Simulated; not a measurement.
A scan (energy against volume; even scaling of the relaxed cell, symmetry kept) gave these values. All values below come from PBEsol (plane waves to 420 eV, PAW, scalar-relativistic).

* **Bulk modulus at fixed cell shape B₀ (third-order Birch-Murnaghan fit)**: 353 GPa
* **Pressure derivative B₀′ (fit)**: 4.5
* **Equilibrium volume of the fit**: 12.33 Å³/atom

Q: Of these crystals, all scanned alike, which one is it?
(A) ZnSnO₃ (LiNbO3 type, space group R3c)
(B) W₂C (space group P-31m)
(C) Ge (space group P6_3/mmc)
(D) Si₃N₄ (space group P6_3/m)

A: B, W₂C (space group P-31m). The others have, for the bulk modulus at fixed cell shape: Ge 67.1 GPa, ZnSnO3 185 GPa, Si3N4 242 GPa

All were relaxed with their symmetry unable to fall. Spin-orbit coupling is left out. This structure of Ge comes from the Materials Project and wasn't matched to a measured cell, so whether it has been observed is unchecked; the measured ambient cells at hand have space group No. 227. This structure of W2C comes from the Materials Project and wasn't matched to a measured cell, so whether it has been observed is unchecked. W2C is run without spin polarisation. ZnSnO3 was placed on the LiNbO3 prototype and relaxed; this phase is known from high-pressure synthesis. With the shape held, the modulus is that of even scaling; a crystal free to change shape is softer.

(A scan under strain: stresses follow from slopes of the energy per volume, elastic moduli from its curvatures.)
